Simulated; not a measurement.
Ca2BeN2:
```cif
data_Be2Ca4N4
_chemical_formula_sum 'Ca4 Be2 N4'
_space_group_name_H-M_alt 'I4/mmm'
_space_group_IT_number 139
_space_group_name_Hall '-I 4 2'
_cell_length_a 3.54470
_cell_length_b 3.54470
_cell_length_c 11.50354
_cell_angle_alpha 90.000
_cell_angle_beta 90.000
_cell_angle_gamma 90.000
loop_
_atom_site_label
_atom_site_type_symbol
_atom_site_symmetry_multiplicity
_atom_site_Wyckoff_symbol
_atom_site_fract_x
_atom_site_fract_y
_atom_site_fract_z
_atom_site_occupancy
Ca1 Ca 4 e 0.00000 0.00000 0.34424 1
Be1 Be 2 a 0.00000 0.00000 0.00000 1
N1 N 4 e 0.00000 0.00000 0.13339 1
```
(The calculation used a cell of 5 atoms; values per cell refer to that cell.)

Relaxed at zero pressure with DFT-r²SCAN with PAW potentials.

Problem. The volume is lowered by 9 % and shape and atoms relax at that volume. What pressure results, and how do the axes share the change?

Solution. 10.6 GPa; a -3.3 %, b -3.3 %, c -2.7 %; the energy rises by 40 meV/atom.

Problem. The gap sampled on the k-mesh is 1.46 eV before. And after?

Solution. 1.60 eV.

Problem. Give the new structure.

Solution. 
Space group I4/mmm (No. 139); a = 3.4276 Å, b = 3.4276 Å, c = 11.1956 Å, α = 90.00°, β = 90.00°, γ = 90.00°

```csv
atom,site,symmetry,x,y,z
Ca,4e,4mm,0.0000,0.0000,0.3461
Be,2a,4/mmm,0.0000,0.0000,0.0000
N,4e,4mm,0.0000,0.0000,0.1346
```

The phase is kept; no other phase was compared at this pressure.

The start of the workflow was typed in or built on a structure type; neither database checked (COD, Materials Project) lists it. Its standing as an ambient phase is unchecked. The cell was relaxed with r²SCAN under the symmetry of its start; its stability against distortions is not shown here.

Potentials: the earlier of the program's two PAW sets. The files were generated under PBE; for other functionals the program regenerates the frozen cores, and for LDA and PBEsol the local potential too.
